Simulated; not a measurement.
YCo$_{2}$Ge$_{2}$ in space group I4/mmm (No. 139; Y on 2a, Co on 4d, Ge on 4e), DFT-r²SCAN with PAW potentials, all energies at zero smearing, with the estimated change up to a 700 eV cutoff added, with one set of potentials and settings (totals compare only within such a set). Cell of 5 atoms (1 Y, 2 Co, 2 Ge): -22731.402 eV.

```json
[
 {"element": "Y", "reference phase": "P6_3/mmc, 2 atoms in the cell", "E (eV/atom)": "-3859.7073"},
 {"element": "Co", "reference phase": "Fm-3m, 1 atoms in the cell, spin-polarised", "E (eV/atom)": "-5131.5584"},
 {"element": "Ge", "reference phase": "Fd-3m, 2 atoms in the cell", "E (eV/atom)": "-4302.9041"}
]
```

Formation energy per atom, worked out: (-22731.402 − 1×(-3859.7073) − 2×(-5131.5584) − 2×(-4302.9041))/5 = -0.554 eV/atom (-53 kJ per mol of atoms), at 0 K, without zero-point energy or fitted corrections.

The workflow started from a Materials Project entry (that database holds measured and hypothetical structures alike); the Crystallography Open Database copy checked does not list it. Whether it is the stable phase at ambient conditions was not checked. Symmetry was held in the r²SCAN relaxation; whether a distortion lowers the energy is not shown. No spin polarisation was allowed. The references are the lowest solids computed at this level, not always the standard phases.

Potentials: the later of the program's two PAW sets.
